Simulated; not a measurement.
SiO$_{2}$:
```cif
data_O8Si4
_chemical_formula_sum 'Si4 O8'
_space_group_name_H-M_alt 'P 1'
_space_group_IT_number 1
_cell_length_a 7.02325
_cell_length_b 7.02325
_cell_length_c 7.02325
_cell_angle_alpha 90.510
_cell_angle_beta 104.884
_cell_angle_gamma 137.243
loop_
_space_group_symop_operation_xyz
  'x, y, z'
loop_
_atom_site_label
_atom_site_type_symbol
_atom_site_fract_x
_atom_site_fract_y
_atom_site_fract_z
_atom_site_occupancy
Si1 Si 0.14959 0.59227 0.74252 1
Si2 Si 0.84974 0.40707 0.25748 1
Si3 Si 0.14959 0.90707 0.05732 1
Si4 Si 0.84974 0.09227 0.94268 1
O1 O 0.07862 0.35056 0.84673 1
O2 O 0.50382 0.23188 0.15327 1
O3 O 0.07862 0.73188 0.22806 1
O4 O 0.50382 0.85056 0.77194 1
O5 O 0.93709 0.93709 0.00000 1
O6 O 0.93709 0.43709 0.50000 1
O7 O 0.87748 0.22570 0.15178 1
O8 O 0.07391 0.72570 0.84822 1
```

Relaxed with PBEsol. PBEsol (plane waves, PAW) gives a gap of 5.72 eV.

Task: What gap does HSE06 give on the same cell (PAW)?

Result: 7.41 eV, 1.69 eV more. The hybrid was solved on a coarser mesh and at special points; the gap given is the minimum over both.

| k | v1 PBEsol | c1 PBEsol | v1 HSE06 | c1 HSE06 |
|---|---|---|---|---|
| Γ | -0.25 | 5.72 | -0.26 | 7.41 |
| X | -0.02 | 7.61 | ___ | ___ |
| S | 0.00 | 7.83 | ___ | ___ |
| R | -0.17 | 8.00 | -0.17 | 9.72 |
| T | -0.09 | 6.70 | -0.10 | 8.53 |
| W | -0.19 | 8.22 | ___ | ___ |
| Y0 | -0.02 | 7.50 | -0.02 | 9.37 |
| Λ0 | -0.01 | 8.32 | ___ | ___ |

Task: Top valence (v1) and lowest conduction level (c1) in eV from each method's valence maximum (which need not be a listed point): supply the withheld HSE06 values.

Result: 
- S, v1 HSE06: 0.00
- S, c1 HSE06: 9.73
- Λ0, v1 HSE06: -0.01
- Λ0, c1 HSE06: 9.94
- X, v1 HSE06: -0.01
- X, c1 HSE06: 9.37
- W, v1 HSE06: -0.20
- W, c1 HSE06: 10.10

Cost on shared cores: the PBEsol run (SCF on a 6×6×6 mesh, then bands and DOS) roughly 6 core-minutes, the HSE06 run (SCF on 4×4×4, then a few points) very roughly 18 core-minutes; the tasks are unlike.

Space group Ima2. The workflow started from a Materials Project entry (that database holds measured and hypothetical structures alike); the Crystallography Open Database copy checked does not list it. It is not the phase usual at ambient conditions (space group No. 92, 152, 154). The cell was relaxed with PBEsol under the symmetry of its start; whether a distortion lowers the energy is not shown.

Potentials: the earlier of the program's two PAW sets. The files were generated under PBE; for other functionals the program regenerates the frozen cores, and for LDA and PBEsol the local potential too.
